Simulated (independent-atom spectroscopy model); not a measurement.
X-ray reflectivity of HfO₂ / IrO₂ / Si

Simulated: specular X-ray reflectivity by Parratt recursion with Névot-Croce roughness and Henke factors; no beam divergence or background; θ is the grazing angle of incidence, not 2θ. Photon energy 8047.8 eV; layers from the top.

```
layer  density (g/cm³)  thickness (nm)  roughness of its top (nm)
 HfO₂             9.53            25.4                       0.21
 IrO₂            11.14            4.96                       0.13
   Si             2.33       substrate                       0.76
```

| θ (°) | log₁₀ R |
| --- | --- |
| 0.08 | -0.01 |
| 0.11 | -0.02 |
| 0.14 | -0.02 |
| 0.17 | -0.03 |
| 0.2 | -0.03 |
| 0.23 | -0.04 |
| 0.26 | -0.05 |
| 0.29 | -0.06 |
| 0.32 | -0.08 |
| 0.35 | -0.11 |
| 0.38 | -0.18 |
| 0.41 | -0.56 |
| 0.44 | -0.65 |
| 0.47 | -0.97 |
| 0.5 | -1.64 |
| 0.53 | -1.02 |
| 0.56 | -1.28 |
| 0.59 | -2.65 |
| 0.62 | -1.63 |
| 0.65 | -1.44 |
| 0.68 | -1.81 |
| 0.71 | -2.97 |
| 0.74 | -2.09 |
| 0.77 | -1.87 |
| 0.8 | -2.13 |
| 0.83 | -2.84 |
| 0.86 | -2.59 |
| 0.89 | -2.31 |
| 0.92 | -2.44 |
| 0.95 | -2.88 |
| 0.98 | -2.87 |
| 1.01 | -2.63 |
| 1.04 | -2.70 |
| 1.07 | -3.09 |
| 1.1 | -3.18 |
| 1.13 | -2.85 |
| 1.16 | -2.80 |
| 1.19 | -3.10 |
| 1.22 | -3.65 |
| 1.25 | -3.26 |
| 1.28 | -2.97 |
| 1.31 | -3.02 |
| 1.34 | -3.42 |
| 1.37 | -3.94 |
| 1.4 | -3.42 |
| 1.43 | -3.18 |
| 1.46 | -3.26 |
| 1.49 | -3.64 |
| 1.52 | -4.00 |
| 1.55 | -3.66 |
| 1.58 | -3.47 |
| 1.61 | -3.53 |
| 1.64 | -3.78 |
| 1.67 | -3.98 |
| 1.7 | -3.89 |
| 1.73 | -3.80 |
| 1.76 | -3.82 |
| 1.79 | -3.89 |
| 1.82 | -3.95 |
| 1.85 | -4.02 |

The reflectivity stays below one half from 0.41° on. Away from its ends the grid shows 10 minima deeper than 0.02 in log₁₀ R, and log₁₀ R is -4.0 at 1.85°.
